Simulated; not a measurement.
Relaxed-ion elastic tensor of VN (rock salt, space group No. 225) in GPa (Voigt order), PBEsol (plane waves, PAW); density 6.38 g/cm³, 8.45 Å³ per atom.

```
691  170  170  0.0  0.0  0.0
170  691  170  0.0  0.0  0.0
170  170  691  0.0  0.0  0.0
0.0  0.0  0.0  131  0.0  0.0
0.0  0.0  0.0  0.0  131  0.0
0.0  0.0  0.0  0.0  0.0  131
```

Q: Is the crystal mechanically stable?

A: Yes: the smallest eigenvalue of C is 131 GPa.

Q: Work out the Voigt, Reuss and Hill averages.

A: K_V = 344, K_R = 344, K_H = 344; G_V = 183, G_R = 164, G_H = 173 GPa.

Q: Give Young's modulus, Poisson's ratio, Pugh's ratio and the universal anisotropy index.

A: E = 9KG/(3K + G) = 445 GPa; ν = 0.28; K/G = 1.98 (ductile by the Pugh limit of 1.75); A_U = 5G_V/G_R + K_V/K_R − 6 = 0.59.

Q: Estimate the sound speeds and the Debye temperature.

A: v_l = √((K + 4G/3)/ρ) = 9490 m/s, v_t = √(G/ρ) = 5210 m/s, mean 5810 m/s; Θ = (h/k)(3n/4πV)^(1/3) v_m = 849 K.

Q: Give the Zener ratio and Young's modulus along [100], [110] and [111].

A: A = 2C44/(C11 − C12) = 0.50; 1/E = S11 − 2(S11 − S12 − S44/2)Γ with Γ = 0, 1/4, 1/3 gives 624, 392, 349 GPa.

Space group Fm-3m (rock salt). The cell was relaxed with PBEsol under the symmetry of its start. The workflow began spin-polarised and lost its moments. As this level gives no gap, shear constants depend on the k-mesh and smearing (Fermi–Dirac, 0.1 eV here). On the denser mesh and wider smearing of the elastic run this cell carries a stress of 0.3 GPa.

Potentials: the earlier of the program's two PAW sets. The files were generated under PBE; for other functionals the program regenerates the frozen cores, and for LDA and PBEsol the local potential too.
